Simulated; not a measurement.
LiAt (space group P6_3mc, from a cell of LiI)

The computed numbers are results of PBEsol, scalar-relativistic (no spin polarisation) in a plane-wave PAW code at 600 eV, Γ-centred 6×6×4 mesh, 0.05 eV Gaussian smearing; PAW files: the program's generated set soft_2.

Space group P6_3mc (No. 186). a = 4.655 Å, b = 4.655 Å, c = 7.473 Å, α = 90.00°, β = 90.00°, γ = 120.00°
```
atom  site  symmetry       x       y       z
  At    2b       3m.  0.3333  0.6667  0.3772
  Li    2b       3m.  0.3333  0.6667  0.9978
```

The cell came from substitution into a structure type; whether the compound takes it is for experiment to say.

The cell is relaxed to zero pressure at this level.

The run used a cell of 4 atoms; the mesh refers to it.

* Volume: 35.06 Å³/atom
* Band gap: 3.07 eV
* Smallest direct gap: 3.07 eV
* Formation energy from the elements (0 K, uncorrected): -1.00 eV/atom
* Bulk modulus (Birch–Murnaghan): 14.4 GPa
* Pressure derivative B0′: 4.4
* Shear modulus (Hill): 3.6 GPa
* Young's modulus: 9.9 GPa
* Poisson's ratio: 0.39
* Elastically stable: yes

Within 0.6 eV of the edges the projected states are 100 % At 6p at the top of the valence band and 75 % Li 2s at the bottom of the conduction band. The lowest excitation takes an electron from At back to Li, as in ionic insulators.

Formal charges At⁻, Li⁺ balance and leave closed shells on every ion, so a band insulator is expected, and the gap is 3.07 eV.

Kohn–Sham gaps of semilocal functionals lie under measured ones, often by a third or more. Spin–orbit coupling, which matters for such heavy elements, is left out. The cutoff lies a little under the one recommended for one of the datasets.

Wall-clock times with 4 atoms in the input, where recorded: PBEsol fixed-volume relaxation (4 runs), 13 to 16 s each on 4 threads of Arm Neoverse N1; PBEsol single point, 58 s on 4 threads of Arm Neoverse N1; PBEsol elastic-constant run, 70 s on 4 threads (processor not recorded). This isn't a like-for-like benchmark. Some hosts were shared, so the times are rough. The program was a development build.
